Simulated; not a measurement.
# Formation energy of Pa3Fe in the antiAuCu3 structure

Computed with an electronic-structure code (plane waves, PAW, 420 eV cutoff): PBEsol, scalar-relativistic, collinear spin, Γ-centred 8×8×8 mesh, 0.05 eV Gaussian smearing. The datasets are the program's generated set soft_2.

This is a trial structure made by placing the elements on a prototype's sites, so it needn't be the stable form.

It takes space group Pm-3m (No. 221, cubic). Conventional cell: a = 4.366 Å, b = 4.366 Å, c = 4.366 Å, α = 90.00°, β = 90.00°, γ = 90.00°. Pa (site symmetry 4/mmm) has 8 Pa at 3.09 Å and 4 Fe at 3.09 Å as nearest neighbours. Around Fe (site symmetry m-3m) lie 12 Pa at 3.09 Å. (Shells end 15 % past the nearest neighbour.)

The elements were computed in their standard states with the same datasets, cutoff and functional (metals past bismuth relaxed, though not below 94.5 % of their measured volumes, the rest of the way estimated from pressure and bulk modulus). The compound's run is ferromagnetic, with site spin moments Pa 0.09; Fe 2.22 μB. Total energies depend on the potentials used, so only differences within one code and one set of settings carry meaning.

Energy of the relaxed cell (4 atoms, smearing extrapolated to zero): -44848.217 eV. Elements, in eV/atom: Pa -13466.883, Fe -4448.849.

**Question.** What is the formation energy?

**Answer.** [-44848.217 − (3 × -13466.883 + 1 × -4448.849)] / 4 = 0.32 eV/atom, or 31 kJ per mole of atoms.

The value is for 0 K, without zero-point energy. A positive value means that this structure is unstable even against the elements at this level.

The moments change along the equation of state, so B0 holds a magnetic softening and is less sure. These numbers lack spin–orbit coupling. The run wasn't fully tested for a lower electronic state. Site moments are of spin, integrated over atomic spheres. Only parallel moments were tried, so the real magnetic order may be another.

Timing: 5 of the runs behind this (PBEsol single point; inputs of 4 atoms) needed 16 to 32 s of wall time each (median 16 s), on 4 threads (processor not recorded). The program was a development build.
